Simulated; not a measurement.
LuCuSe2 (P3m1) from a database of computed structures, relaxed with r2SCAN, was run under altered settings. All numbers are computed, without spin polarisation but where a row says otherwise.

```xyz
4
Lattice="4.0169 0.0000 0.0000 -2.0084 3.4787 0.0000 0.0000 0.0000 6.3636" Properties=species:S:1:pos:R:3 pbc="T T T"
Lu    0.0000    0.0000    5.0854
Cu    2.0084    1.1596    1.1883
Se    0.0000    2.3192    0.4252
Se    2.0084    1.1596    3.6051
```

The base run's other keys:
```yaml
kpoints:
  mp_grid: { grid: [6, 6, 2] }
hamiltonian:
  xc: hse06
scf:
  occupations: { method: fixed }
  n_extra_bands: 5
```

It takes 22 iterations with 1773 plane waves at 420 eV and 14 k points, and leaves a mean stress of +1.50 GPa. The gap over this mesh is 2.082 eV. It ran on 4 threads of Arm Neoverse N1, with other jobs on the host.

Outcomes, with energy and stress as changes against the base:
```tsv
setting	outcome	ΔF (meV/atom)	Δ mean stress (GPa)	gap on the mesh (eV)	iterations	wall time
PBE hybrid, exx coeff 0.4, omega 0.5 1/Å	converged	–	+0.5	1.956	25	79 s
hamiltonian.xc: pbe0	converged	–	-0.1	2.748	24	77 s
PBE hybrid, exx coeff 0.15, omega 0.2078 1/Å	converged	–	0.0	1.686	19	68 s
scf.occupations: cold 0.001	converged	0.0	0.0	2.082	20	76 s
```
A dash marks a value that wasn't obtained or can't be compared. Stress is positive in compression. The base took 75 s. The base's mesh is coarse for a hybrid, so its own values aren't converged.

- PBE hybrid, exx coeff 0.4, omega 0.5 1/Å. That is 40 % exact exchange, screened with ω = 0.5 1/Å, against HSE06's 25 % screened at 0.208 1/Å. The mean stress moves by +0.5 GPa and the gap on the mesh by -0.126 eV (to 1.956). Totals of different functionals aren't comparable.
- hamiltonian.xc: pbe0. The mean stress moves by -0.1 GPa and the gap on the mesh by +0.666 eV (to 2.748). It's another functional on the same cell, so totals aren't comparable.
- PBE hybrid, exx coeff 0.15, omega 0.2078 1/Å. That is 15 % exact exchange, screened with ω = 0.2078 1/Å, against HSE06's 25 % screened at 0.208 1/Å. The mean stress moves by 0.0 GPa and the gap on the mesh by -0.396 eV (to 1.686). Totals of different functionals aren't comparable.

Within 1 meV an atom, 0.1 GPa and 0.005 eV of the base stay: scf.occupations: cold 0.001.

The runs are scalar-relativistic, without spin-orbit coupling.

The stress of a hybrid is loosely converged in these runs.

The meshes of the hybrids are coarse, so their gaps aren't converged to the digits shown.
